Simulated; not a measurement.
Sb:
```yaml
crystal:
  lattice:
    - [2.14713, 1.23965, 3.65584]
    - [-2.14713, 1.23965, 3.65584]
    - [0.00000, -2.47929, 3.65584]
  atoms:
    - { symbol: Sb, position: [0.26415, 0.26415, 0.26415] }
    - { symbol: Sb, position: [0.73585, 0.73585, 0.73585] }
```

Relaxed with LDA. Special points in fractions of this cell's reciprocal vectors: Γ (0.000, 0.000, 0.000); T (0.500, 0.500, 0.500); H2 (0.757, 0.243, 0.500); H0 (0.500, -0.243, 0.243); L (0.500, 0.000, 0.000); S0 (0.372, -0.372, 0.000); S2 (0.628, 0.000, 0.372); F (0.500, 0.000, 0.500).

Task: List the band energies nearest the Fermi level at these points for the unnamed program at the LDA level (PAW).

Result: In eV from the Fermi level; about four levels below and three above (degenerate sets whole), none deeper than 8.9 eV; points with the same levels are listed once.

```
k                     below           above
--  -----------------------  --------------
Γ   -4.70 -1.93 -1.79 -1.79  2.42 2.90 2.90
T         -1.21 -1.21 -0.42  0.01 0.01 1.00
H2        -5.05 -4.97 -0.51  0.66 4.79 4.83
L   -1.72 -1.55 -0.26 -0.12  0.28 0.35 8.00
S0        -5.40 -3.18 -2.89  2.97 3.49 4.14
F   -7.92 -5.61 -3.77 -3.73  1.66 5.18 5.59
```

Space group R-3m (A7 (α-As type)). Symmetry was held in the LDA relaxation; of distortions, only those at the zone centre were tested. The Fermi level of a semimetal is unsure by some 0.05 eV on such meshes. Scalar-relativistic: spin–orbit coupling is off unless named, which matters more the heavier the elements.

Potentials: the earlier of the program's two PAW sets. The files were generated under PBE; for other functionals the program regenerates the frozen cores, and for LDA and PBEsol the local potential too.
